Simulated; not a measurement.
Y(BC)2 (space group P4/mbm)

```yaml
crystal:
  lattice:
    - [5.32960, 0.00000, 0.00000]
    - [0.00000, 5.32960, 0.00000]
    - [0.00000, 0.00000, 3.50447]
  atoms:
    - { symbol: Y, position: [0.50000, 0.50000, 0.00000] }
    - { symbol: Y, position: [0.00000, 0.00000, 0.00000] }
    - { symbol: B, position: [0.86380, 0.36380, 0.50000] }
    - { symbol: B, position: [0.13620, 0.63620, 0.50000] }
    - { symbol: B, position: [0.63620, 0.86380, 0.50000] }
    - { symbol: B, position: [0.36380, 0.13620, 0.50000] }
    - { symbol: C, position: [0.66223, 0.16223, 0.50000] }
    - { symbol: C, position: [0.33777, 0.83777, 0.50000] }
    - { symbol: C, position: [0.83777, 0.66223, 0.50000] }
    - { symbol: C, position: [0.16223, 0.33777, 0.50000] }
```

E(V) scan at fixed shape, V₀ the volume above. The atoms relax within the cell's symmetry.

Level of theory: PBEsol (plane waves to 420 eV, PAW, scalar-relativistic). k mesh 9×9×13 (Γ-centred), Fermi-Dirac smearing 0.05 eV. Energies are smeared free energies. Compression counts positive. With the shape held, the modulus is that of even scaling; a crystal free to change shape is softer. This structure of Y(BC)2 comes from the Materials Project and wasn't matched to a measured cell, so whether it has been observed is unchecked. Y(BC)2 is run without spin polarisation. Y(BC)2 was relaxed with its symmetry unable to fall. ΔE is measured from the relaxed starting cell. The last digit holds for this mesh only.

| V (Å³/atom) | ΔE (meV/atom) |
|---|---|
| 8.362 | 219.9 |
| 8.760 | 115.1 |
| 9.158 | 47.7 |
| 9.556 | withheld |
| 9.954 | 0.0 |
| 10.353 | 9.8 |
| 10.751 | 37.1 |
| 11.149 | 78.7 |
| 11.547 | 132.3 |

Problem. Fit a third-order Birch-Murnaghan form (E₀, V₀, B₀, B₀′ free) to the given rows and predict ΔE at V = 9.556.

Solution. Least squares on the 8 given rows: ΔE = E₀ + (9V₀B₀/16)·y²·[2 + (B₀′ − 4)y], y = (V₀/V)^(2/3) − 1, with V₀ = 9.954 Å³/atom, B₀ = 210.7 GPa (160.2 GPa = 1 eV/Å³; the term in eV is multiplied by 1000), B₀′ = 3.73, E₀ = -0.03 meV/atom; root-mean-square residual 0.07 meV/atom. At 9.556 the fit gives 11.1 meV/atom; the calculation gives 11.2 meV/atom, so the interpolation is off by -0.1 (-0.9 %). For the pressure the fit gives 9.3 GPa against the computed 9.3 GPa.

(Under strain, the slope of the energy per volume gives the stress and its curvature an elastic modulus.)
